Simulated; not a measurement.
## HfNbO₂ and its competing phases

Level of theory: DFT PBE, scalar-relativistic, plane waves, PAW. Settings: cutoff 420 eV, Γ-centred meshes spaced at most about 0.3 Å⁻¹, and about 0.25 Å⁻¹ or finer for metals (2π included), Gaussian smearing. No spin polarisation.

Energies over the elements count from the elements' standard structures at the same level (O₂ as a molecule), with no fitted energy shifts.

Temperature and zero-point effects are left out. Spin–orbit coupling, which can matter for Hf, is left out. In HfNbO2 P4/mmm an odd number of electrons in the primitive cell allows no gap without spin; a larger cell or a magnetic state could open one. A magnetic state wasn't ruled out in cells without spin, among them HfNbO2 P4/mmm.

The competitors are the elements and 13 reference phases of this chemical system (from databases or known types, among them HfNb, HfNbO4, HfO2, HfO3, Nb12O29, Nb2O3, Nb2O5, Nb2O7), relaxed at the same level; other known phases may be missing.

The candidate was reached from: MnCdO2 type (P4/mmm).

```cif
data_structure
_symmetry_space_group_name_H-M 'P 1'
_symmetry_Int_Tables_number 1
_cell_length_a 3.2129
_cell_length_b 3.2129
_cell_length_c 4.5115
_cell_angle_alpha 90.000
_cell_angle_beta 90.000
_cell_angle_gamma 90.000
_cell_volume 46.57
loop_
_atom_site_label
_atom_site_type_symbol
_atom_site_fract_x
_atom_site_fract_y
_atom_site_fract_z
_atom_site_occupancy
Hf1 Hf 0.50000 0.50000 0.50000 1
Nb1 Nb 0.00000 0.00000 0.00000 1
O1 O 0.50000 0.50000 0.00000 1
O2 O 0.00000 0.00000 0.50000 1
```

Task: Where does it stand against these competitors?

Result: Not stable. Its formation energy is -1.625 eV/atom. The lowest competing mixture at this composition is this:

```json
{"phase": "Nb", "space group": "-", "source": "element", "share of atoms": "0.2500", "ΔE_f (eV/atom)": "0.000"}
{"phase": "HfO2", "space group": "P2_1/c (No. 14)", "source": "COD", "share of atoms": "0.7500", "ΔE_f (eV/atom)": "-3.461"}
```

The mixture lies at -2.596 eV/atom, and the candidate lies 0.97 eV/atom above it. The candidate matches no cell in the subsets of the Crystallography Open Database and the Materials Project at hand. The margin is far too high for a likely synthesis.
